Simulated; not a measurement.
LiBr:
```xyz
2
Lattice="0.0000 2.7554 2.7554 2.7554 0.0000 2.7554 2.7554 2.7554 0.0000" Properties=species:S:1:pos:R:3 pbc="T T T"
Li     0.0000     0.0000     0.0000
Br     2.7554     2.7554     2.7554
```

Relaxed with PBE.

Give charges and volumes of the independent atoms from Bader basins, the unnamed program at the PBE level (PAW).



```tsv
atom	Bader charge (e)	Bader volume (Å³)
Li1	+0.90	4.1
Br2	-0.90	37.7
```

Space group Fm-3m (rock salt). The PBE relaxation kept the symmetry of its start; phonons on a q-mesh show no instability.

Potentials: the later of the program's two PAW sets.
